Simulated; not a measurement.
## Co as a free-standing sheet: computed properties

Co:
```
Co
1.0
    2.35142     0.00000     0.00000
   -1.17571     2.03639     0.00000
    0.00000     0.00000    26.00000
Co
1
Direct
  0.00000   0.00000   0.50000
```
The run is spin-polarised; directions of the spins, atom by atom: ↑.
Free-standing layer in the xy plane with vacuum along z and no interaction between images.

Method: DFT-PBE with PAW potentials. Lattice and atoms are relaxed at this level; other levels are named.

**Structure**

```
Item                                        Result
-------------------------------------  -----------
In-plane lattice                       a = 2.351 Å
Distance between the outermost nuclei       0.00 Å
```

**Electronic structure**

```
Quantity                Result
--------------------  --------
Electronic character  metallic
Work function          5.17 eV
```

**Magnetism**

```
Item                       Value
--------------  ----------------
Magnetic order     ferromagnetic
Net moment      1.86 μB per atom
```

Space group P6/mmm (flat triangular-type). The layer was typed in or built on a layer type; whether it exists free-standing was not checked. It is flat by the symmetry kept. Symmetry was held in the PBE relaxation; its stability against distortions is not shown here. Magnetic state: ferromagnetic, chosen from 2 collinear starts compared on coarse meshes (ties went to the first, and starts can fall back to one state), not a proven ground state.

Potentials: the later of the program's two PAW sets.
